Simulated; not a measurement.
Data:

KRb2InCl6 (space group Fm-3m)

```cif
data_Cl24In4K4Rb8
_chemical_formula_sum 'K4 Rb8 In4 Cl24'
_space_group_name_H-M_alt 'Fm-3m'
_space_group_IT_number 225
_space_group_name_Hall '-F 4 2 3'
_cell_length_a 10.88808
_cell_length_b 10.88808
_cell_length_c 10.88808
_cell_angle_alpha 90.000
_cell_angle_beta 90.000
_cell_angle_gamma 90.000
loop_
_atom_site_label
_atom_site_type_symbol
_atom_site_symmetry_multiplicity
_atom_site_Wyckoff_symbol
_atom_site_fract_x
_atom_site_fract_y
_atom_site_fract_z
_atom_site_occupancy
K1 K 4 b 0.50000 0.50000 0.50000 1
Rb1 Rb 8 c 0.25000 0.25000 0.25000 1
In1 In 4 a 0.00000 0.00000 0.00000 1
Cl1 Cl 24 e 0.00000 0.00000 0.23083 1
```
(The calculation used a cell of 10 atoms; values per cell refer to that cell.)

The volume is varied about the relaxed value V₀ at fixed cell shape. The atoms relax within the cell's symmetry.

All values below come from r2SCAN (plane waves to 500 eV, PAW, scalar-relativistic). k mesh 5×5×5 (Γ-centred), Fermi-Dirac smearing 0.05 eV. The energy includes the smearing's −TS. Stress and pressure are positive under compression. KRb2InCl6 was relaxed with its symmetry unable to fall. This structure of KRb2InCl6 comes from the Materials Project and wasn't matched to a measured cell, so whether it has been observed is unchecked. The zero of ΔE is the relaxed starting cell.

The scan covers V/V₀ from 0.940 to 1.060 in 11 points.

What pressure does the cell carry at V/V₀ = 0.940?

1.45 GPa.

What is ΔE at V/V₀ = 1.060?

6.5 meV/atom.

What is ΔE at V/V₀ = 0.940?

8.1 meV/atom.

(A scan under strain: stresses follow from slopes of the energy per volume, elastic moduli from its curvatures.)
